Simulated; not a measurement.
**NOCl in 4 trial structures**

NOCl was placed in 4 structures, borrowed from other compounds or built from prototypes, and relaxed with PBEsol and then r2SCAN+rVV10, symmetry kept. Energies are static, from a final single point; gaps are the least over its mesh and special points. The cells were built from prototypes, so some may not be known phases; spin polarisation is off.

| start | ends in | volume (Å³/atom) | energy, r2SCAN+rVV10 (meV/atom) | gap, r2SCAN+rVV10 (eV) | shaken (PBEsol) |
| --- | --- | --- | --- | --- | --- |
| CaClF type (No. 129) | P4/nmm | 14.86 | 1933 | metal | falls 1244 meV |
| YOF type (No. 166) | R-3m | 19.99 | 109 | 1.49 | falls 21 meV |
| AlClO type (No. 59) | Pmmn | 12.74 | 1721 | 0.43 | falls 1541 meV |
| LiBeP type (No. 129) | P4/nmm | 16.67 | 0 | 1.69 | falls 7 meV |

Energies count from the lowest cell; the last column tells what a randomly displaced small cell does when relaxed without symmetry, which tests only the distortions that fit it.

Of the symmetric cells the lowest is the one started from LiBeP type (No. 129), which ends in P4/nmm (No. 129), 109 meV an atom below the next (YOF type (No. 166)). With PBEsol some shaken cells land within 15 meV an atom of the lowest symmetric one. Other structures, not tried here, could lie lower.

The falls are PBEsol's, in meV an atom on the shaken cell's own mesh; a cell that falls isn't a minimum, and its place in the table may change once it distorts.

The cells in order of energy (the first three):
- LiBeP type (No. 129): P4/nmm, 16.67 Å³ an atom. N is surrounded by 1 O at 1.10 Å and 4 Cl at 2.67 Å; Cl is surrounded by 4 N at 2.67 Å; O is surrounded by 1 N at 1.10 Å.
- YOF type (No. 166): R-3m, 19.99 Å³ an atom. N is surrounded by 1 O at 1.11 Å and 3 Cl at 2.52 Å; Cl is surrounded by 3 N at 2.52 Å; O is surrounded by 1 N at 1.11 Å.
- AlClO type (No. 59): Pmmn, 12.74 Å³ an atom. N is surrounded by 4 O at 1.83–1.90 Å and 2 Cl at 2.14 Å; Cl is surrounded by 2 N at 2.14 Å; O is surrounded by 4 N at 1.83–1.90 Å.

The lowest symmetric cell:
```
CELL_PARAMETERS angstrom
5.05065 0.00000 0.00000
0.00000 5.05065 0.00000
0.00000 0.00000 3.92012
ATOMIC_POSITIONS crystal
N 0.50000 0.00000 0.22375
N 0.00000 0.50000 0.77625
Cl 0.50000 0.50000 0.00000
Cl 0.00000 0.00000 0.00000
O 0.50000 0.00000 0.50431
O 0.00000 0.50000 0.49569
```

Wall-clock times with 6 atoms in the input: r2SCAN+rVV10 single point (4 runs), 9.2 to 20 s each; r2SCAN+rVV10 relaxation (4 runs), 53 s to 3.9 min each; PBEsol relaxation (8 runs), 22 s to 11 min each. They ran on 2 threads of Arm Neoverse V2 or Intel Xeon 6975P-C (Granite Rapids). Launch command: `dft run input.yaml --threads 2 --pin off --max-ram 2211MiB --backend cpu --events-out ev --progress --plain --runs-dir out`. This isn't a like-for-like benchmark. The hosts were shared, so the times are rough. The program was a development build.
